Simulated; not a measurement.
Relaxed-ion elastic tensor of BN (CsCl type, space group No. 221) in GPa (Voigt order), r²SCAN (plane waves, PAW); density 3.34 g/cm³, 6.18 Å³ per atom.

|  | 1 | 2 | 3 | 4 | 5 | 6 |
|---|---|---|---|---|---|---|
| 1 | 399 | 180 | 180 | 0.0 | 0.0 | 0.0 |
| 2 | 180 | 399 | 180 | 0.0 | 0.0 | 0.0 |
| 3 | 180 | 180 | 399 | 0.0 | 0.0 | 0.0 |
| 4 | 0.0 | 0.0 | 0.0 | -184 | 0.0 | 0.0 |
| 5 | 0.0 | 0.0 | 0.0 | 0.0 | -184 | 0.0 |
| 6 | 0.0 | 0.0 | 0.0 | 0.0 | 0.0 | -184 |

Task: Is the crystal mechanically stable?

Result: No: the smallest eigenvalue of C is -184 GPa.

Space group Pm-3m (CsCl type). The start of the workflow was typed in or built on a structure type; neither database checked (COD, Materials Project) lists it. It is not the phase usual at ambient conditions (hexagonal BN, space group No. 194). The r²SCAN relaxation kept the symmetry of its start. At this level the phase is mechanically unstable. The volume moved by 31 % from the start of the relaxation. Its formation energy is positive at this level. With negative shear constants the cell is not metastable either: a shear strain lowers its energy. As this level gives no gap, shear constants depend on the k-mesh and smearing (Fermi–Dirac, 0.1 eV here). On the denser mesh and wider smearing of the elastic run this cell carries a stress of 0.6 GPa.

Potentials: the later of the program's two PAW sets.
